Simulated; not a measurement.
A starting guess for AlN:

```
CELL_PARAMETERS angstrom
      0.00000     2.03695     2.03695
      2.03695     0.00000     2.03695
      2.03695     2.03695     0.00000
ATOMIC_POSITIONS crystal
  N  0.00000 0.00000 0.00000
  Al 0.50000 0.50000 0.50000
```

What pressure does plane-wave PAW r²SCAN find here?

-7.0 GPa.

Cell and atoms are relaxed under the start's symmetry. What changes?

The volume shrinks by 2.6 % and the energy changes by -5 meV/atom; space group Fm-3m. Structure at the end of this first relaxation, on a 10×10×10 k-mesh:
```
CELL_PARAMETERS angstrom
      0.00000     2.01886     2.01886
      2.01886     0.00000     2.01886
      2.01886     2.01886     0.00000
ATOMIC_POSITIONS crystal
  N  0.00000 0.00000 0.00000
  Al 0.50000 0.50000 0.50000
```

This is a known high-pressure phase of the composition, computed here at zero pressure and temperature. The r²SCAN relaxation kept the symmetry of its start; its stability against distortions is not shown here.

Potentials: the later of the program's two PAW sets.
